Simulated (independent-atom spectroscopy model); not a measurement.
## X-ray reflectivity of Nb / InSb / NbN / LiF / Si

Simulated: specular X-ray reflectivity by Parratt recursion with Névot-Croce roughness and Henke factors; no beam divergence or background; θ is the grazing angle of incidence, not 2θ. Photon energy 8047.8 eV; layers from the top.

```csv
layer,density (g/cm³),thickness (nm),roughness of its top (nm)
Nb,8.06,2.15,0.72
InSb,5.31,17.8,0.3
NbN,8.1,36.1,0.24
LiF,2.56,9.14,0.96
Si,2.33,substrate,0.83
```

(θ (°), log₁₀ R): (0.070, -0.01), (0.090, -0.02), (0.110, -0.02), (0.130, -0.03), (0.150, -0.03), (0.170, -0.04), (0.190, -0.05), (0.210, -0.06), (0.230, -0.07), (0.250, -0.09), (0.270, -0.11), (0.290, -0.16), (0.310, -0.26), (0.330, -0.61), (0.350, -1.28), (0.370, -0.45), (0.390, -0.47), (0.410, -0.98), (0.430, -1.62), (0.450, -1.57), (0.470, -1.72), (0.490, -1.28), (0.510, -1.12), (0.530, -1.49), (0.550, -1.42), (0.570, -1.43), (0.590, -2.12), (0.610, -2.17), (0.630, -1.98), (0.650, -2.45), (0.670, -1.96), (0.690, -1.71), (0.710, -1.90), (0.730, -2.11), (0.750, -1.94), (0.770, -2.03), (0.790, -2.61), (0.810, -2.75), (0.830, -2.48), (0.850, -2.75)

The reflectivity stays below one half from 0.33° on. Away from its ends the grid shows 8 minima deeper than 0.02 in log₁₀ R, and log₁₀ R is -2.8 at 0.85°. Above the critical angle this step would barely resolve the fastest fringes.
